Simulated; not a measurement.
# RaSe, relaxed from a wurtzite start to space group P6_3/mmc (read at 0.02 Å): a workflow

Computed with an electronic-structure code (plane waves, PAW, 600 eV cutoff): LDA, scalar-relativistic, no spin polarisation, 6×6×4 k-mesh, Gaussian smearing of 0.05 eV. The datasets are the program's generated set soft_2.

This is a trial structure: the heavier alkaline earths' oxides and chalcogenides take the rock-salt structure.

The start:

```cif
data_structure
_symmetry_space_group_name_H-M 'P 1'
_symmetry_Int_Tables_number 1
_cell_length_a 5.4787
_cell_length_b 5.4787
_cell_length_c 8.9728
_cell_angle_alpha 90.000
_cell_angle_beta 90.000
_cell_angle_gamma 120.000
_cell_volume 233.24
loop_
_atom_site_label
_atom_site_type_symbol
_atom_site_fract_x
_atom_site_fract_y
_atom_site_fract_z
_atom_site_occupancy
Ra1 Ra 0.66667 0.33333 0.00000 1
Ra2 Ra 0.33333 0.66667 0.50000 1
Se1 Se 0.66667 0.33333 0.62520 1
Se2 Se 0.33333 0.66667 0.12520 1
```

The steps in volume:

```tsv
run	level	k-mesh	kind	V (Å³/atom)	P (GPa)	E − E(final) (meV/atom)	gap on the mesh (eV)
1	LDA	4×4×2	fixed cell	58.31	-3.1	–	1.67
2	LDA	4×4×2	shape and atoms relaxed, volume fixed	58.31	-3.1	–	1.70
3	LDA	4×4×2	shape and atoms relaxed, volume fixed	57.10	-2.9	–	1.73
4	LDA	4×4×2	shape and atoms relaxed, volume fixed	54.25	-2.2	–	1.78
5	LDA	4×4×2	shape and atoms relaxed, volume fixed	51.53	-2.9	–	1.68
6	LDA	4×4×2	shape and atoms relaxed, volume fixed	48.96	-1.9	–	1.76
7	LDA	6×6×4	shape and atoms relaxed, volume fixed	48.96	-2.0	7.6	1.76
8	LDA	6×6×4	shape and atoms relaxed, volume fixed	48.30	-1.7	0.0	1.78
```

At this volume the pressure is -1.7 GPa, so the search was stopped short, and this level's equilibrium lies at a smaller volume.

The final structure (symmetry read at 0.01 Å). It takes space group P6_3/mmc (No. 194, hexagonal). Conventional cell: a = 5.755 Å, b = 5.755 Å, c = 6.737 Å, α = 90.00°, β = 90.00°, γ = 120.00°. Around Ra (site symmetry -6m2) lie 5 Se at 3.32 to 3.37 Å. Around Se (site symmetry -6m2) lie 5 Ra at 3.32 to 3.37 Å. (Shells end 15 % past the nearest neighbour.)

- At the final geometry the gap, band path included, is 1.78 eV.
- The runs in the table took roughly 12 core-minutes.

**Reading the result.**

Formal charges Ra²⁺, Se²⁻ balance and leave closed shells on every ion, so a band insulator is expected, and the gap is 1.78 eV.

Within 0.6 eV of the edges the projected states are 96 % Se 4p at the top of the valence band and 77 % Ra 7s at the bottom of the conduction band. Crossing the gap moves an electron from the anion's filled p shell to the metal's empty orbitals, as in polar semiconductors.

Kohn–Sham gaps of semilocal functionals lie under measured ones, often by a third or more. Scalar-relativistic only: spin–orbit splittings of the heavy atoms' levels are missing.
